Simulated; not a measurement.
# ZrGaAs and its competing phases

Computed with DFT PBE, scalar-relativistic, plane waves, PAW. Settings: cutoff 420 eV, Γ-centred meshes spaced at most about 0.3 Å⁻¹, and about 0.25 Å⁻¹ or finer for metals (2π included), Gaussian smearing. No spin polarisation.

The zero of energy is the elements' standard structures at the same level; no fitted shifts are applied.

These are static total energies at zero pressure. The reference form of As is held partly by dispersion forces, which this level lacks.

The competitors are the elements and 16 reference phases of this chemical system (from databases or known types, among them Ga3As, GaAs, Zr2Ga, Zr2Ga3, Zr3As, Zr3As2, Zr3Ga, Zr3Ga2), relaxed at the same level; other known phases may be missing.

The candidate was reached from: ordered mixture on the cation sites of antifluorite.

```cif
data_structure
_symmetry_space_group_name_H-M 'P4_2/mmc'
_symmetry_Int_Tables_number 131
_cell_length_a 4.0099
_cell_length_b 4.0099
_cell_length_c 7.6794
_cell_angle_alpha 90.000
_cell_angle_beta 90.000
_cell_angle_gamma 90.000
_cell_volume 123.48
loop_
_atom_site_label
_atom_site_type_symbol
_atom_site_symmetry_multiplicity
_atom_site_Wyckoff_symbol
_atom_site_fract_x
_atom_site_fract_y
_atom_site_fract_z
_atom_site_occupancy
Zr1 Zr 2 e 0.00000 0.00000 0.75000 1
Ga1 Ga 2 f 0.50000 0.50000 0.25000 1
As1 As 2 c 0.00000 0.50000 0.00000 1
```

Question: Where does it stand against these competitors?

Answer: Not stable. Its formation energy is -0.462 eV/atom. The lowest competing mixture at this composition is this:

```json
{"phase": "GaAs", "space group": "F-43m (No. 216)", "source": "COD", "share of atoms": "0.1667", "ΔE_f (eV/atom)": "-0.352"}
{"phase": "ZrAs", "space group": "P6_3/mmc (No. 194)", "source": "Materials Project", "share of atoms": "0.5000", "ΔE_f (eV/atom)": "-1.167"}
{"phase": "ZrGa3", "space group": "I4/mmm (No. 139)", "source": "Materials Project", "share of atoms": "0.3333", "ΔE_f (eV/atom)": "-0.491"}
```

The mixture lies at -0.806 eV/atom, and the candidate lies 0.34 eV/atom above it. The candidate matches no cell in the subsets of the Crystallography Open Database and the Materials Project at hand. The margin is far too high for a likely synthesis.
